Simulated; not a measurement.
TaAs4Si2:
```yaml
crystal:
  lattice:
    - [3.68725, 0.00000, 0.00000]
    - [-1.84362, 3.19325, 0.00000]
    - [0.00000, 0.00000, 46.00000]
  atoms:
    - { symbol: As, position: [0.33333, 0.66667, 0.39205] }
    - { symbol: Si, position: [0.66667, 0.33333, 0.41559] }
    - { symbol: As, position: [0.66667, 0.33333, 0.46668] }
    - { symbol: Ta, position: [0.00000, 0.00000, 0.50000] }
    - { symbol: As, position: [0.66667, 0.33333, 0.53332] }
    - { symbol: Si, position: [0.66667, 0.33333, 0.58441] }
    - { symbol: As, position: [0.33333, 0.66667, 0.60795] }
```
Free-standing layer in the xy plane with vacuum along z and no interaction between images.

Relaxed with PBE.

Q: All from the unnamed program at the PBE level (PAW), unless another level is named. Give the electronic character.

A: metallic.

Q: What about the gap with spin–orbit coupling?

A: none.

Q: Give the work function.

A: 4.84 eV.

Space group P-6m2 (MA2Z4 (prismatic core, outer Z over the empty site)-type). The layer was typed in or built on a layer type; whether it exists free-standing was not checked. The cell was relaxed with PBE under the symmetry of its start; whether a distortion lowers the energy is not shown. The workflow began spin-polarised and lost its moments. The cell computed holds one magnetic atom, so no antiferromagnetic order was within reach. Scalar-relativistic: spin–orbit coupling is off unless named, which matters more the heavier the elements.

Potentials: the later of the program's two PAW sets.
